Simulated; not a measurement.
Computed with DFT PBE, scalar-relativistic, plane waves, PAW. All cells share a 420 eV cutoff and Γ-centred k meshes spaced at most about 0.3 Å⁻¹ (2π included). No spin polarisation.

The zero of energy is the elements' standard structures at the same level; no fitted shifts are applied.

All energies are static (0 K, no zero-point motion). Kohn–Sham gaps at this level usually fall short of measured ones. The reference form of S is held partly by dispersion forces, which this level lacks.

The competitors are the elements and 3 reference phases of this chemical system (from databases or known types: MgS, MgS2, MgS3), relaxed at the same level; other known phases may be missing.

Question: Find a crystal containing Mg and S that lies within 0.1 eV/atom of the hull of database phases or under it, with a gap near 3.0 eV.

Answer: MgS, space group Pm-3n (No. 223), at -1.363 eV/atom against the elements, with a gap of 3.05 eV on its mesh. Mg has 4 S at 2.47 Å; around S lie 4 Mg at 2.47 Å.

```
Mg S
1.0
     6.98516    0.00000    0.00000
     0.00000    6.98516    0.00000
     0.00000    0.00000    6.98516
Mg S
6 6
Direct
  0.50000 0.00000 0.75000
  0.75000 0.50000 0.00000
  0.00000 0.75000 0.50000
  0.50000 0.00000 0.25000
  0.25000 0.50000 0.00000
  0.00000 0.25000 0.50000
  0.00000 0.50000 0.75000
  0.75000 0.00000 0.50000
  0.50000 0.75000 0.00000
  0.00000 0.50000 0.25000
  0.25000 0.00000 0.50000
  0.50000 0.25000 0.00000
```

The lowest competing phase:

```csv
phase,space group,source,share of atoms,ΔE_f (eV/atom)
MgS,Fm-3m (No. 225),textbook type,1.0000,-1.444
```

The candidate lies 81 meV/atom above it. The candidate matches no cell in the subsets of the Crystallography Open Database and the Materials Project at hand. It is metastable at best. Checks: no imaginary mode at Γ (other wave vectors untested). Other answers may fit too; this one was computed.
